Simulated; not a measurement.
Input:

Input:
```yaml
crystal:
  lattice:
    - [4.0026267659, 0.0, 0.0]
    - [0.0, 4.0026267659, 0.0]
    - [0.0, 0.0, 6.5848495941]
  atoms:
    - { symbol: Ta, position: [0.0, 0.5, 0.6737319136] }
    - { symbol: Ta, position: [0.5, 0.0, 0.3262680864] }
    - { symbol: Sn, position: [0.0, 0.0, 0.0] }
    - { symbol: Sn, position: [0.5, 0.5, 0.0] }
    - { symbol: O, position: [0.5, 0.0, 0.6074984739] }
    - { symbol: O, position: [0.0, 0.5, 0.3925015261] }
kpoints:
  mp_grid: { grid: [10, 10, 6] }
basis: { xc_grid: 2 }
hamiltonian:
  xc: pbesol
  pseudopotentials: { paw: { folder: ./paw }, kind: paw }
scf:
  occupations: { method: gaussian, width: 0.05 }
relax:
  f_tol: 0.002
  max_steps: 60
  cell: { stress_tol: 0.015 }
output: { eigenvalues: true }
```

Output (shortened):

```
Pseudopotential: Ta, paw, valence charge 13
Pseudopotential: Sn, paw, valence charge 14
Pseudopotential: O, paw, valence charge 6
Functional definition: PBEsol
Crystal: 6 atoms, lattice volume = 105.496 Å³
Basis set: ecut = 420 eV, 2063 PW (Γ), exchange–correlation on 54×54×90 points (8 copies of the dense FFT grid, shifted against one another)
Bands: 40, of which v1, the nominal top of the filled ones, is band 33 counted from 1 (32 counted from 0)
Symmetry: 16 space group operations
Space group: P4/nmm (ITA 129), of the structure as read, at distance tolerance 4.7e-5 Å
k-points: 84 of 600
SCF 1 converged in 10 iterations: F = -32632.460076 eV  dr2 = 3.78e-9
relax step   1: F+E_penalty+E_count = -32632.46007601 eV  Δ(F+E_penalty+E_count) = +0.000e0 eV  max|allowed force component| = 2.196e-2 eV/Å  Δτ_max = 0.0000 Å  P = +0.058 GPa  Ω = 105.496 Å³  (10 SCF iters, dr2 threshold 1.00e-7 eV, accepted)
Crystal: 6 atoms, lattice volume = 106.009 Å³
Basis set: ecut = 420 eV, 2071 PW (Γ), exchange–correlation on 54×54×90 points (8 copies of the dense FFT grid, shifted against one another)
SCF 2 converged in 6 iterations: F = -32632.459151 eV  dr2 = 1.50e-7
relax step   2: F+E_penalty+E_count = -32632.45915134 eV  Δ(F+E_penalty+E_count) = +9.247e-4 eV  max|allowed force component| = 6.931e-2 eV/Å  Δτ_max = 0.0336 Å  P = -0.163 GPa  Ω = 106.009 Å³  energy of the carried Pulay correction = -5.117e-4 eV  (6 SCF …
Crystal: 6 atoms, lattice volume = 105.507 Å³
SCF 3 converged in 10 iterations: F = -32632.461217 eV  dr2 = 9.92e-13
relax step   3: F+E_penalty+E_count = -32632.46121720 eV  Δ(F+E_penalty+E_count) = -1.141e-3 eV  max|allowed force component| = 4.449e-2 eV/Å  Δτ_max = 0.0136 Å  P = +0.089 GPa  Ω = 105.507 Å³  energy of the carried Pulay correction = -1.069e-5 eV  (10 SCF iters, accepted)
Crystal: 6 atoms, lattice volume = 105.668 Å³
SCF 4 converged in 6 iterations: F = -32632.457863 eV  dr2 = 9.89e-9
relax step   4: F+E_penalty+E_count = -32632.45786277 eV  Δ(F+E_penalty+E_count) = +3.354e-3 eV  max|allowed force component| = 2.225e-1 eV/Å  Δτ_max = 0.0045 Å  P = -1.069 GPa  Ω = 105.668 Å³  energy of the carried Pulay correction = -1.722e-4 eV  (6 SCF …
Crystal: 6 atoms, lattice volume = 105.293 Å³
SCF 5 converged in 9 iterations: F = -32632.461658 eV  dr2 = 5.39e-12
relax step   5: F+E_penalty+E_count = -32632.46165791 eV  Δ(F+E_penalty+E_count) = -4.407e-4 eV  max|allowed force component| = 1.074e-2 eV/Å  Δτ_max = 0.0020 Å  P = +0.001 GPa  Ω = 105.293 Å³  energy of the carried Pulay correction = +2.026e-4 eV  (9 SCF iters, accepted)
Crystal: 6 atoms, lattice volume = 105.273 Å³
SCF 6 converged in 6 iterations: F = -32632.461688 eV  dr2 = 1.73e-10
relax step   6: F+E_penalty+E_count = -32632.46168758 eV  Δ(F+E_penalty+E_count) = -2.967e-5 eV  max|allowed force component| = 4.872e-3 eV/Å  Δτ_max = 0.0009 Å  P = +0.002 GPa  Ω = 105.273 Å³  energy of the carried Pulay correction = +2.234e-4 eV  (6 SCF …
Crystal: 6 atoms, lattice volume = 105.259 Å³
SCF 7 converged in 6 iterations: F = -32632.461704 eV  dr2 = 1.18e-10
relax step   7: F+E_penalty+E_count = -32632.46170382 eV  Δ(F+E_penalty+E_count) = -1.623e-5 eV  max|allowed force component| = 5.653e-5 eV/Å  Δτ_max = 0.0006 Å  P = -0.001 GPa  Ω = 105.259 Å³  energy of the carried Pulay correction = +2.375e-4 eV  (6 SCF …
Crystal: 6 atoms, lattice volume = 105.259 Å³
SCF 8 converged in 6 iterations: F = -32632.461516 eV  dr2 = 1.54e-12
relax step   8: F+E_penalty+E_count = -32632.46151608 eV  Δ(F+E_penalty+E_count) = +1.877e-4 eV  max|allowed force component| = 1.764e-4 eV/Å  Δτ_max = 0.0000 Å  P = -0.004 GPa  Ω = 105.259 Å³  stress off target by 1.04e-2 GPa  SCF on the basis re-selected at …
SCF converged after 6 iterations
Free energy (F): -32632.461516 eV
Harris-Foulkes:  -32632.461516 eV  (|F-HF|=1.09e-11)
Internal energy: -32632.454303 eV  (E = F + TS)
E sigma→0 (E₀):  -32632.457910 eV
Entropy (-TS):   -0.007213 eV (-1.202 meV/atom)
Fermi energy:    13.559625 eV
--- Per-component energies (eV) ---
  E_band       = -435.272003
  E_kinetic    = 1454.299498
  E_local      = -3891.525254  (includes V_loc(G=0)·N_el)
  E_nonlocal   = 382.737055
  E_hartree    = 1684.136907
  E_xc         = -1025.495244
  E_vxc        = -805.551941  (∫ρ·V_xc dr)
  E_paw        = -25267.940751  (= ΣΔE_a)
  E_vpaw       = -943.507440  (= ΣTr[D̂ρ^β])
  E_aug_tail   = 0.002249  (compensation charges beyond the density's cutoff)
  E_ewald      = -5969.736444
  E_core_change = 1.067681  (= ΣΔE_core)
  E_smearing   = -0.007213  (= −TS)
  E_closure    = 0.000000  (closes the sum)
  Σ components = -32632.461516   (vs F -32632.461516, Δ=0.00e0)
--- Forces (eV/Å), atoms counted from 1 ---
  atom   1  Ta     0.00000000     0.00000000     0.00006013
  atom   2  Ta     0.00000000     0.00000000    -0.00006013
  atom   3  Sn     0.00000000     0.00000000     0.00000000
  atom   4  Sn     0.00000000     0.00000000     0.00000000
  atom   5  O      0.00000000     0.00000000     0.00017644
  atom   6  O      0.00000000     0.00000000    -0.00017644
  max |Σ_I F_I| component: 4.34e-19 eV/Å
--- Stress (GPa, compression-positive) ---
       -0.010449       0.000000       0.000000
        0.000000      -0.010449       0.000000
        0.000000       0.000000       0.010155
  P = ⅓ Tr σ = -0.0036 GPa (-0.036 kbar)
--- Band table (eV; the first three rows and the last of 84) ---
  k-point 0: bands = ["-55.8349", "-55.8314", "-22.4949", "-22.4339", "-22.2702", "-22.2702", "-22.2377", "-22.2377", "-8.4121", "-8.1699", "-7.9730", "-7.8927", "-7.8927", "-7.6508", "-7.6508", "-7.6223", "-7.5591", "-7.3696", "-5.6238", "-5.2299", "2.2199", …
  k-point 1: bands = ["-55.8349", "-55.8314", "-22.4944", "-22.4344", "-22.2703", "-22.2703", "-22.2376", "-22.2376", "-8.4121", "-8.1693", "-7.9730", "-7.8927", "-7.8927", "-7.6508", "-7.6508", "-7.6223", "-7.5591", "-7.3696", "-5.6175", "-5.2305", "2.1287", …
  k-point 2: bands = ["-55.8349", "-55.8314", "-22.4936", "-22.4354", "-22.2704", "-22.2704", "-22.2374", "-22.2374", "-8.4121", "-8.1679", "-7.9730", "-7.8926", "-7.8926", "-7.6507", "-7.6507", "-7.6223", "-7.5590", "-7.3696", "-5.6047", "-5.2316", "1.9613", …
  k-point 83: bands = ["-55.8324", "-55.8324", "-22.4605", "-22.4605", "-22.2953", "-22.2953", "-22.2522", "-22.2522", "-8.1457", "-8.1457", "-7.9406", "-7.9406", "-7.8422", "-7.8422", "-7.6267", "-7.6267", "-7.5337", "-7.5337", "-5.3329", "-5.3329", …
--- Relaxed structure (7 steps of the walk, 5 accepted, 1 SCFs on fresh bases) ---
  F+E_penalty+E_count = -32632.46151608 eV   max|allowed force component| = 1.764e-4 eV/Å   (the final SCF, on the basis selected at the relaxed cell)
  cell:  # Å, volume = 105.2586 Å³
    - [3.986383521245107, 0.0, 0.0]
    - [0.0, 3.986383521245107, 0.0]
    - [0.0, 0.0, 6.623683924583578]
  atoms:
    - { symbol: Ta, position: [0.0, 0.5000000000000001, 0.6743412553533008] }
    - { symbol: Ta, position: [0.5000000000000001, 0.0, 0.32565874464669897] }
    - { symbol: Sn, position: [0.0, 0.0, 0.0] }
    - { symbol: Sn, position: [0.5000000000000001, 0.5000000000000001, 0.0] }
    - { symbol: O, position: [0.5000000000000001, 0.0, 0.6059309939751749] }
    - { symbol: O, position: [0.0, 0.5000000000000001, 0.3940690060248249] }
```

Cost: very roughly 4 core-minutes on shared cores.

The start of the workflow was typed in or built on a structure type; neither database checked (COD, Materials Project) lists it. Its standing as an ambient phase is unchecked. The cell was relaxed with PBEsol under the symmetry of its start; its stability against distortions is not shown here. No spin polarisation was allowed. Spin–orbit coupling is left out wherever it is not named.

Potentials: the earlier of the program's two PAW sets. The files were generated under PBE; for other functionals the program regenerates the frozen cores, and for LDA and PBEsol the local potential too.

The program is a plane-wave DFT code.
